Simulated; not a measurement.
Clusters are cut from relaxed bulk BP (F-43m, 11.76 Å³/atom, gap on the mesh 1.25 eV) and relaxed in a periodic box with vacuum; the excess energy counts from that bulk. Caps count from half an H2 molecule.

Theory: DFT PBE, scalar-relativistic, plane waves, PAW.

Cutoff 420 eV, Gaussian smearing of 0.05 eV, energies at zero smearing, symmetry of each start kept, no spin polarisation.

```
              start atoms k mesh excess energy (eV per host atom) gap on the mesh (eV) highest filled level or Fermi level under vacuum (eV)
   BPH6, sphere cut      8   1×1×1                             0.212                  6.26                                                   7.35
B2P2H10, sphere cut     14   1×1×1                             0.154                  5.37                                                   6.63
B4P4H16, sphere cut     24   1×1×1                             0.128                  4.25                                                   6.14
```

Each run keeps its start's symmetry and one magnetic start, so lower states can exist.

Cost: 3 runs of about 3.7 core-minutes in all, on Arm Neoverse V2 (shared hosts).